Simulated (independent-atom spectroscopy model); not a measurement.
# X-ray reflectivity of GaAs / Ta / Fe / MgO

Calculated: specular X-ray reflectivity by Parratt recursion with Névot-Croce roughness and Henke factors; no beam divergence or background; θ is the grazing angle of incidence, not 2θ. Photon energy 10000 eV; layers from the top.

```
layer  density (g/cm³)  thickness (nm)  roughness of its top (nm)
 GaAs             5.17            1.62                       0.54
   Ta            14.98            4.82                       0.41
   Fe             6.96             5.4                       0.91
  MgO             3.58       substrate                       0.11
```

| θ (°) | log₁₀ R |
| --- | --- |
| 0.1 | -0.03 |
| 0.15 | -0.05 |
| 0.2 | -0.07 |
| 0.25 | -0.13 |
| 0.3 | -0.22 |
| 0.35 | -0.41 |
| 0.4 | -0.72 |
| 0.45 | -1.08 |
| 0.5 | -1.33 |
| 0.55 | -1.50 |
| 0.6 | -1.74 |
| 0.65 | -2.13 |
| 0.7 | -2.79 |
| 0.75 | -3.84 |
| 0.8 | -3.28 |
| 0.85 | -3.02 |
| 0.9 | -3.07 |
| 0.95 | -3.33 |
| 1 | -3.82 |
| 1.05 | -4.68 |
| 1.1 | -4.50 |
| 1.15 | -4.05 |
| 1.2 | -3.87 |
| 1.25 | -3.84 |
| 1.3 | -3.94 |
| 1.35 | -4.18 |
| 1.4 | -4.72 |
| 1.45 | -7.38 |
| 1.5 | -4.89 |
| 1.55 | -4.41 |
| 1.6 | -4.27 |
| 1.65 | -4.34 |
| 1.7 | -4.64 |
| 1.75 | -5.39 |
| 1.8 | -5.89 |
| 1.85 | -4.93 |
| 1.9 | -4.64 |
| 1.95 | -4.61 |
| 2 | -4.78 |
| 2.05 | -5.22 |
| 2.1 | -6.53 |
| 2.15 | -5.82 |
| 2.2 | -5.21 |
| 2.25 | -5.04 |
| 2.3 | -5.08 |
| 2.35 | -5.33 |
| 2.4 | -5.86 |
| 2.45 | -6.56 |
| 2.5 | -5.90 |
| 2.55 | -5.55 |
| 2.6 | -5.46 |
| 2.65 | -5.55 |
| 2.7 | -5.79 |
| 2.75 | -6.16 |
| 2.8 | -6.31 |
| 2.85 | -6.07 |
| 2.9 | -5.90 |
| 2.95 | -5.85 |
| 3 | -5.93 |
| 3.05 | -6.09 |

The reflectivity stays below one half from 0.35° on. Away from its ends the grid shows 7 minima deeper than 0.02 in log₁₀ R, and log₁₀ R is -6.1 at 3.05°.
